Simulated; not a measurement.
Starting cell, ZrN (rock salt):

```xyz
2
Lattice="0.0000 2.2932 2.2932 2.2932 0.0000 2.2932 2.2932 2.2932 0.0000" Properties=species:S:1:pos:R:3 pbc="T T T"
N      0.0000     0.0000     0.0000
Zr     2.2932     2.2932     2.2932
```

A phonon eigenvector at Γ is frozen into this cell: atom i moves by Q times the vector below, so Q is the largest atomic displacement, in Å. The cell is held. It is one choice among 3 degenerate patterns.

```tsv
atom	x	y	z
N1	0.000	0.000	1.000
Zr2	0.000	0.000	-0.154
```

All values below come from r2SCAN (plane waves to 500 eV, PAW, scalar-relativistic). k mesh 17×17×17 (Γ-centred), Fermi-Dirac smearing 0.05 eV. E stands for the smeared free energy. With partly filled bands, energies and forces of such displacements shift with the k mesh and the smearing. The PAW data are the program's earlier set. ZrN is run without spin polarisation. ZrN was relaxed with its symmetry unable to fall. The zero of ΔE is the undisplaced structure. The last digit holds for this mesh only.

```json
[
 {"Q (Å)": "-0.1000", "ΔE (meV/cell)": "70.1"},
 {"Q (Å)": "-0.0833", "ΔE (meV/cell)": "48.6"},
 {"Q (Å)": "-0.0667", "ΔE (meV/cell)": "31.1"},
 {"Q (Å)": "-0.0500", "ΔE (meV/cell)": "withheld"},
 {"Q (Å)": "-0.0333", "ΔE (meV/cell)": "7.8"},
 {"Q (Å)": "-0.0167", "ΔE (meV/cell)": "1.9"},
 {"Q (Å)": "0.0000", "ΔE (meV/cell)": "0.0"},
 {"Q (Å)": "0.0167", "ΔE (meV/cell)": "1.9"},
 {"Q (Å)": "0.0333", "ΔE (meV/cell)": "7.8"},
 {"Q (Å)": "0.0500", "ΔE (meV/cell)": "withheld"},
 {"Q (Å)": "0.0667", "ΔE (meV/cell)": "31.1"},
 {"Q (Å)": "0.0833", "ΔE (meV/cell)": "48.6"},
 {"Q (Å)": "0.1000", "ΔE (meV/cell)": "70.1"}
]
```

Question: Fit an even polynomial form (powers 2, 4) to the given rows and predict ΔE at Q = -0.0500.

Answer: Least squares on the 11 given rows: ΔE = (6985)·Q² + (2523)·Q⁴, in meV/cell with Q in Å; root-mean-square residual 0.03 meV/cell. At -0.0500 the fit gives 17.5 meV/cell; the calculation gives 17.5 meV/cell, the same to the digits shown. The quadratic term alone would give 17.5 meV/cell.

(A displaced cell: forces are minus the slopes of the energy, force constants its curvatures, and phonons follow from these.)
